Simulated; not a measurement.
AlN:
```xyz
2
Lattice="0.0000 2.0227 2.0227 2.0227 0.0000 2.0227 2.0227 2.0227 0.0000" Properties=species:S:1:pos:R:3 pbc="T T T"
Al     0.0000     0.0000     0.0000
N      2.0227     2.0227     2.0227
```

Relaxed with PBEsol.

Task: Give the optical modes at the zone centre with their infrared activity from DFPT, the unnamed program at the PBEsol level (PAW).

Result: Transverse frequencies, without the LO–TO term; a row sums one degenerate level.

| ω (cm⁻¹) | degeneracy | IR ((D/Å)²/amu) | activity | symmetry |
|---|---|---|---|---|
| 463 | 3 | 66.19 | IR | T1u |

Task: How high does the top mode go among those that the LO–TO term moves?

Result: 874 cm⁻¹ for q along x.

Space group Fm-3m (rock salt). This is a known high-pressure phase of the composition, computed here at zero pressure and temperature. The PBEsol relaxation kept the symmetry of its start; phonons on a q-mesh show no instability. The volume moved by -16 % from the start of the relaxation.

Potentials: the later of the program's two PAW sets.
